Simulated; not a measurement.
# ZnAgF3 (Pm-3m), a vibration from a frozen displacement

These are results of DFT r2SCAN, scalar-relativistic, plane waves, PAW, not measurements. Cutoff 500 eV, Γ-centred 8×8×8 k-points, Gaussian smearing of 0.05 eV. No spin polarisation. Energies are free energies at this smearing, counted from the undisturbed cell; pressure is positive in compression.

The undisturbed cell (as given, not relaxed at this level; it stands at 8.4 GPa, and it needn't be the usual structure):

```
Zn Ag F
1.0
     3.89000    0.00000    0.00000
     0.00000    3.89000    0.00000
     0.00000    0.00000    3.89000
Zn Ag F
1 1 3
Cartesian
  1.9450 1.9450 1.9450
  0.0000 0.0000 0.0000
  1.9450 1.9450 0.0000
  0.0000 1.9450 1.9450
  1.9450 0.0000 1.9450
```

Every F atom is moved by x along the Cartesian unit vector (0.000, 0.000, -1.000); the cell and all other atoms stay fixed. The cell's volume is 58.86 Å³; the moved atoms weigh 56.995 u together and the others 173.248 u. Some rows repeat others by symmetry and weren't run.

```
  x (Å)  ΔE (meV/cell) total force on the moved atoms along the move (eV/Å) pressure (GPa)
-0.1000          63.78                                                1.3241          9.1427
-0.0875          48.40                                                1.1383          8.9693
-0.0750          35.29                                                0.9608          8.8200
-0.0625          24.35                                                0.7906          8.6942
-0.0500          15.49                                                0.6261          8.5918
-0.0375           8.68                                                0.4655          8.5124
-0.0250           3.84                                                0.3083          8.4558
-0.0125           0.96                                                0.1534          8.4220
 0.0000           0.00                                                0.0000          8.4107
 0.0125           0.96                                               -0.1534          8.4220
 0.0250           3.84                                               -0.3083          8.4558
 0.0375           8.68                                               -0.4655          8.5124
 0.0500          15.49                                               -0.6261          8.5918
 0.0625          24.35                                               -0.7906          8.6942
 0.0750          35.29                                               -0.9608          8.8200
 0.0875          48.40                                               -1.1383          8.9693
 0.1000          63.78                                               -1.3241          9.1427
```

Task: What frequency belongs to this motion?

Result: The force constant is k = −dF/dx = 12.272 eV/Å², from the parabola through x = -0.0125, 0 and 0.0125. In every cell the moved atoms swing against the rest, so the mass is μ = m₁m₂/(m₁ + m₂) = 42.886 u, and ν̃ = 521.5 cm⁻¹ × √(|k|/μ) = 279 cm⁻¹, at this cell's pressure of 8.4 GPa. The pattern needn't be a normal mode: ν̃² is then a weighted mean of the squared nonzero frequencies at the zone centre of this cell, taken without macroscopic field, so it lies between the lowest and the highest of them.

Task: How far does the harmonic law reach?

Result: At x = -0.100 Å, kx²/2 = 61.36 meV against the computed 63.78 meV (+3.9 %): the well is still close to harmonic there.

Task: The pressure changes with x². What does that say about the frequency under compression?

Result: With E = k(V)x²/2, k ∝ V^(−2γ) and x scaling with the cell as V^(1/3), P − P0 = −∂E/∂V = (2γ − 2/3) ΔE/V. At x = 0.0250 Å, V(P − P0) = 58.86 × 0.04515 / 160.2 eV = 16.59 meV and ΔE = 3.84 meV, so γ = 1/3 + V(P − P0)/(2ΔE) = 2.49. This is the Grüneisen parameter of the motion under uniform scaling of the cell: shrinking the cell evenly by 1 % in volume raises the frequency by about 2.49 %.

Many cubic perovskites lower their energy by tilts or polar distortions; a scan of this one displacement doesn't rule them out.

Cost: 9 runs of about 2.3 core-minutes in all, on Oxide Virtual Turin-like Processor (Zen 5) (shared hosts).